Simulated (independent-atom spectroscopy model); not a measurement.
# X-ray reflectivity of In₂O₃ / Al / SiO₂

Calculated: specular X-ray reflectivity by Parratt recursion with Névot-Croce roughness and Henke factors; no beam divergence or background; θ is the grazing angle of incidence, not 2θ. Photon energy 17479.3 eV; layers from the top.

```
layer  density (g/cm³)  thickness (nm)  roughness of its top (nm)
In₂O₃             6.65            1.94                       0.17
   Al             2.36            25.2                       0.51
 SiO₂              2.2       substrate                        0.9
```

```tsv
θ (°)	log₁₀ R
0.07	-0.01
0.09	-0.02
0.11	-0.50
0.13	-0.93
0.15	-1.13
0.17	-1.34
0.19	-1.48
0.21	-1.59
0.23	-1.72
0.25	-1.83
0.27	-1.91
0.29	-2.01
0.31	-2.10
0.33	-2.18
0.35	-2.25
0.37	-2.34
0.39	-2.42
0.41	-2.49
0.43	-2.56
0.45	-2.65
0.47	-2.72
0.49	-2.79
0.51	-2.87
0.53	-2.95
0.55	-3.02
0.57	-3.09
0.59	-3.17
0.61	-3.25
0.63	-3.32
0.65	-3.40
0.67	-3.48
0.69	-3.56
0.71	-3.64
0.73	-3.72
0.75	-3.81
0.77	-3.89
0.79	-3.97
0.81	-4.05
0.83	-4.13
0.85	-4.20
```

The reflectivity stays below one half from 0.11° on. Away from its ends the grid shows no minima deeper than 0.02 in log₁₀ R, and log₁₀ R is -4.2 at 0.85°. Above the critical angle this step would barely resolve the fastest fringes.
